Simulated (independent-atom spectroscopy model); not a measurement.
Peak areas are calculated for a homogeneous solid (computed cross sections, dipole angular factors, TPP-2M paths, tabulated binding energies of the elements, no chemical shifts). The TPP-2M gap parameter is set to 0, which shortens the paths if the solid is an insulator. Listed are full shells bound by more than 14 eV, with kinetic energy above 150 eV and area above 1 % of the strongest (a doublet is listed only if both partners pass the cuts on binding and kinetic energy, and then whole if its stronger partner passes 1 %); Auger lines and the 2s levels of N, O and F are left out, and shallow levels are bands in real solids. Conditions: photon energy 1486.7 eV, 54.7° between source and analyser; density 9.99 g/cm³.

Q: Which composition gives this spectrum?

```tsv
binding energy (eV)	relative intensity
64.5	11.4
83.1	4.7
99.9	100.0
104.0	78.5
127.0	4.7
358.8	99.7
378.2	67.3
576.6	42.7
680.2	13.8
685.4	28.1
802.2	11.3
```

In this model the signal per atom, relative to the largest, is 1.00 for the peak at 99.9, 0.281 for the peak at 685.4.

A. HgF₂
B. Hg₃F
C. HgF
D. Hg₂F

A: C. Assignments: 64.5 Hg 5p3/2, 83.1 Hg 5p1/2, 99.9 Hg 4f7/2, 104.0 Hg 4f5/2, 127.0 Hg 5s, 358.8 Hg 4d5/2, 378.2 Hg 4d3/2, 576.6 Hg 4p3/2, 680.2 Hg 4p1/2, 685.4 F 1s, 802.2 Hg 4s. Intensity over signal per atom gives Hg 100.0/1.00 ≈ 100, F 28.1/0.281 ≈ 100, in the ratio 1 : 1.
